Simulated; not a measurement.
NbGa3: computed property card

NbGa3:
```xyz
4
Lattice="-1.8955 1.8955 4.3608 1.8955 -1.8955 4.3608 1.8955 1.8955 -4.3608" Properties=species:S:1:pos:R:3 pbc="T T T"
Nb     0.0000     0.0000     0.0000
Ga     0.0000     0.0000     4.3608
Ga     0.0000     1.8955     2.1804
Ga     1.8955     0.0000     2.1804
```

Space group I4/mmm (No. 139); conventional cell a = b = 3.791 Å, c = 8.722 Å, α = β = γ = 90.00°.

Method: DFT-r²SCAN with PAW potentials. The cell and atoms are relaxed at this level. Other levels are named where they apply.

**Cell and energy**

```
Property                                                      Result
-----------------------------------------------------  -------------
Volume per atom                                             15.67 Å³
Density                                                   8.00 g/cm³
Formation energy from the elements (no fitted shifts)  -0.35 eV/atom
```

**Electronic structure**

```
Quantity                                                                     Value
------------------------------------  --------------------------------------------
Electronic character                                             metallic (no gap)
Density of states at the Fermi level  0.15 states/eV per atom (mean over ±0.08 eV)
```

The first step of the workflow began from a Materials Project structure, measured or hypothetical; the Crystallography Open Database files this formula in space group No. 139, but the cells were not matched. Its standing as an ambient phase is unchecked. Symmetry was held in the r²SCAN relaxation; whether a distortion lowers the energy is not shown. No spin polarisation was allowed. Axis ratios of metals converge slowly with the k-mesh, so a and c are less sure than the volume. The references are the lowest solids computed at this level, not always the standard phases. Spin–orbit coupling is left out wherever it is not named.

Potentials: the later of the program's two PAW sets.
